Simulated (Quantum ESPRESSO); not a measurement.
Field gradients of BiTeBr from the PAW reconstruction of the field gradient on a scalar-relativistic PBE ground state (a modified build of Quantum ESPRESSO, JTH datasets). The input of pw.x:

```
&CONTROL
  calculation = 'scf'
  prefix = 'x'
  pseudo_dir = './pseudo'
  outdir = './out'
  tprnfor = .true.
/
&SYSTEM
  ibrav = 0
  nat = 3
  ntyp = 3
  ecutwfc = 40
  ecutrho = 160
  occupations = 'fixed'
  nbnd = 18
/
&ELECTRONS
  conv_thr = 1e-11
/
ATOMIC_SPECIES
Bi 208.980 Bi.GGA_PBE-JTH.UPF
Te 127.600 Te.GGA_PBE-JTH.UPF
Br 79.904 Br.GGA_PBE-JTH.UPF
CELL_PARAMETERS angstrom
    4.309629973625     0.000000000000     0.000000000000
   -2.154814986812     3.732249038070     0.000000000000
    0.000000000000     0.000000000000     6.807770000000
ATOMIC_POSITIONS crystal
Bi     0.000000000000     0.000000000000     0.006150000000
Te     0.333333333333     0.666666666667     0.260930000000
Br     0.666666666667     0.333333333333     0.732920000000
K_POINTS automatic
6 6 4 0 0 0
```
The geometry is a computed Materials Project entry, not a measured one. It is BiTeBr in P3m1; whether this form has been observed was not checked. Stability against distortions was not tested. Forces on the atoms reach 0.11 eV/Å at this level. The layers lie 3.2 Å apart; this gap hangs on dispersion, and neither it nor the stacking was checked against the measured crystal.

Vzz is the sum of three terms, each taken along its main axis: the smooth valence density, the ions (nucleus and frozen core) with the augmentation charges of all other spheres, and the all-electron minus smooth density in the atom's own sphere. The split hangs on the datasets.  Cores are frozen. Against all-electron runs on small test molecules, this scheme's |Vzz| missed by −5 % on Br. Bi, Te had no test against all-electron runs. Spin–orbit coupling is left out, a limit on Bi, Te.

```
site         smooth valence density  ions and other spheres  own sphere  Vzz (a.u.)
-----------  ----------------------  ----------------------  ----------  ----------
Bi (atom 1)                   0.050                  -0.050           …           …
Te (atom 2)                  -0.018                   0.013           …           …
Br (atom 3)                   0.009                   0.002           …           …
```

Task: What belongs in the gaps?

Result: 
- Bi (atom 1), own sphere: 0.248
- Bi (atom 1), Vzz (a.u.): 0.249
- Te (atom 2), own sphere: -0.542
- Te (atom 2), Vzz (a.u.): -0.547
- Br (atom 3), own sphere: 0.403
- Br (atom 3), Vzz (a.u.): 0.414
